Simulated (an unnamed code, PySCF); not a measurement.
A molecule has these computed properties:

| Property | Result |
|---|---|
| highest occupied level (M06-2X/def2-TZVPD, PySCF; gas phase, geometry B3LYP-D3(BJ)/def2-TZVP) | -7.81 eV |
| mean static polarisability (PBE/def2-TZVPD, PySCF; gas phase, geometry PBE0-D3(BJ)/def2-TZVP) | 70.9 bohr³ |
| orbital gap (B3LYP/def2-TZVPD, PySCF; gas phase, geometry B3LYP-D3(BJ)/def2-TZVP) | 3.12 eV |
| highest occupied level (PBE0/def2-TZVPD, PySCF; gas phase, geometry PBE0-D3(BJ)/def2-TZVP) | -6.81 eV |
| mean static polarisability (HF/def2-TZVPD, PySCF; gas phase, geometry PBE0-D3(BJ)/def2-TZVP) | 59.7 bohr³ |
| orbital gap (M06-2X/def2-TZVPD, PySCF; gas phase, geometry B3LYP-D3(BJ)/def2-TZVP) | 5.29 eV |
| dipole moment (M06-2X/def2-TZVPD, PySCF; gas phase, geometry B3LYP-D3(BJ)/def2-TZVP) | 5.74 D |
| highest occupied level (PBE/def2-TZVPD, PySCF; gas phase, geometry B3LYP-D3(BJ)/def2-TZVP) | -5.85 eV |
| vertical ionisation energy (to the doublet) (CCSD(T)/CBS(def2-TZVPPD,def2-QZVPPD), the unnamed code; geometry B3LYP-D3(BJ)/def2-TZVP (unnamed code). Frozen core, no spin-orbit coupling) | 9.02 eV |

**Question.** Identify it.
A) I2Sn (SMILES [I][Sn][I])
B) AgI (SMILES [Ag][I])
C) H6AgN2+ (SMILES [NH3]->[Ag+]<-[NH3])
D) IRb (SMILES [Rb][I])

**Answer.** B, AgI (SMILES [Ag][I]). The others differ: IRb (SMILES [Rb][I]) has dipole moment 12.05 D (M06-2X/def2-TZVPD, PySCF; gas phase, geometry B3LYP-D3(BJ)/def2-TZVPD) and highest occupied level -4.34 eV (PBE/def2-TZVPD, PySCF; gas phase, geometry B3LYP-D3(BJ)/def2-TZVPD); I2Sn (SMILES [I][Sn][I]) has dipole moment 3.06 D (M06-2X/def2-TZVPD, PySCF; gas phase, geometry B3LYP-D3(BJ)/def2-SVP) and mean static polarisability 129 bohr³ (PBE/def2-TZVPD, PySCF; gas phase, geometry B3LYP-D3(BJ)/def2-SVP); H6AgN2+ (SMILES [NH3]->[Ag+]<-[NH3]) has highest occupied level -11.02 eV (PBE/def2-TZVPD, PySCF; gas phase, geometry B3LYP-D3(BJ)/def2-SVP) and mean static polarisability 34.7 bohr³ (HF/def2-TZVPD, PySCF; gas phase, geometry PBE-D3(BJ)/def2-SVP).

The unnamed code is a program for electronic structure.
